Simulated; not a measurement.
Given:

YOF:
```
CELL_PARAMETERS angstrom
      1.88708     1.08951     6.27281
     -1.88708     1.08951     6.27281
      0.00000    -2.17902     6.27281
ATOMIC_POSITIONS crystal
  Y  0.74127 0.74127 0.74127
  Y  0.25873 0.25873 0.25873
  O  0.62153 0.62153 0.62153
  O  0.37847 0.37847 0.37847
  F  0.13015 0.13015 0.13015
  F  0.86985 0.86985 0.86985
```

This is the PBEsol-relaxed structure.

All from the unnamed program at the PBEsol level (PAW), unless another level is named. Estimate the Born charges (a third of the trace).

Y +3.69, O -2.23, F -1.46 e.

Give the Bader charges.

Y +2.21, O -1.38, F -0.83 e.

Predict the electronic dielectric constant ε∞ (DFPT).

3.57 (xx = yy), 3.31 (zz).

Space group R-3m. The first step of the workflow began from a Materials Project structure, measured or hypothetical; the Crystallography Open Database files this formula in space group No. 166, but the cells were not matched. Its standing as an ambient phase is unchecked. Symmetry was held in the PBEsol relaxation; whether a distortion lowers the energy is not shown. No spin polarisation was allowed. Spin–orbit coupling is left out wherever it is not named.

Potentials: the later of the program's two PAW sets.
